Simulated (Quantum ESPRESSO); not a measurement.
Field gradients of Ca(ZnP)$_{2}$ from PBE PAW (JTH datasets; density from pw.x of a modified build of Quantum ESPRESSO, gradients reconstructed from it by a script). The input of pw.x:

```
&CONTROL
  calculation = 'scf'
  prefix = 'x'
  pseudo_dir = './pseudo'
  outdir = './out'
  tprnfor = .true.
/
&SYSTEM
  ibrav = 0
  nat = 5
  ntyp = 3
  ecutwfc = 40
  ecutrho = 160
  occupations = 'fixed'
  nbnd = 26
/
&ELECTRONS
  conv_thr = 1e-11
/
ATOMIC_SPECIES
Zn 65.380 Zn.GGA_PBE-JTH.UPF
P 30.974 P.GGA_PBE-JTH.UPF
Ca 40.078 Ca.GGA_PBE-JTH.UPF
CELL_PARAMETERS angstrom
    4.038000181657     0.000000000000     0.000000000000
   -2.019000090828     3.497010737801     0.000000000000
    0.000000000000     0.000000000000     6.836000000000
ATOMIC_POSITIONS crystal
Zn     0.333333000000     0.666667000000     0.632987020100
Zn     0.666666333333     0.333333666667     0.367012979900
P      0.333333000000     0.666667000000     0.261581732500
P      0.666666333333     0.333333666667     0.738418267500
Ca    -0.000000333333     0.000000333333     0.000000000000
K_POINTS automatic
6 6 4 0 0 0
```
The cell was made here from an entry of the Crystallography Open Database (unchecked): atoms relaxed with PBE in the measured cell (PBE without dispersion, pw.x of Quantum ESPRESSO, symmetry kept).  Stability against distortions was not tested.

Vzz is the sum of three terms, each taken along its main axis: the smooth valence density, the ions (nucleus and frozen core) with the augmentation charges of all other spheres, and the all-electron minus smooth density in the atom's own sphere. The split hangs on the datasets.  Cores are frozen. Against all-electron runs on small test molecules, this scheme's |Vzz| missed by +4 % on Zn. P had no test against all-electron runs.

```csv
site,smooth valence density,ions and other spheres,own sphere,Vzz (a.u.)
"Zn (atoms 1, 2)",-0.016,0.016,?,?
"P (atoms 3, 4)",0.007,-0.008,?,?
```

Problem. Some entries are withheld; supply them.

Solution. 
- Zn (atoms 1, 2), own sphere: 0.142
- Zn (atoms 1, 2), Vzz (a.u.): 0.142
- P (atoms 3, 4), own sphere: -0.047
- P (atoms 3, 4), Vzz (a.u.): -0.048
